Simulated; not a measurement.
Free-standing sheets of W2CCl2, M2XT2 MXene (fcc sites)-type layer and FGe2, diamond (111) sheet of 2 bilayers layer are relaxed with DFT-r²SCAN+D4 with PAW potentials, and their levels computed with HSE06. Aligned at the vacuum level, what band offsets and what type of junction result?

W2CCl2: VBM -4.17, CBM -3.67 eV; FGe2: VBM -7.58, CBM -6.70 eV. Valence offset 3.41 eV (W2CCl2 higher), conduction offset 3.04 eV (FGe2 lower): type III (broken gap).

Mismatch of the primitive lattice constants: 3.367 against 4.062 Å, 17.1 %.

Natural alignment of Kohn–Sham levels: no interface dipole, strain or quasiparticle shift.

All cells were relaxed under the symmetry of their starts (and spin orders); stability against distortions was not tested throughout. Rows with no word on spin ran without spin polarisation. Scalar-relativistic: spin–orbit coupling is off unless named, which matters more the heavier the elements. Constructed layers (a layer type filled with these elements): W2CCl2, M2XT2 MXene (fcc sites)-type layer; FGe2, diamond (111) sheet of 2 bilayers layer.

Potentials: the later of the program's two PAW sets.
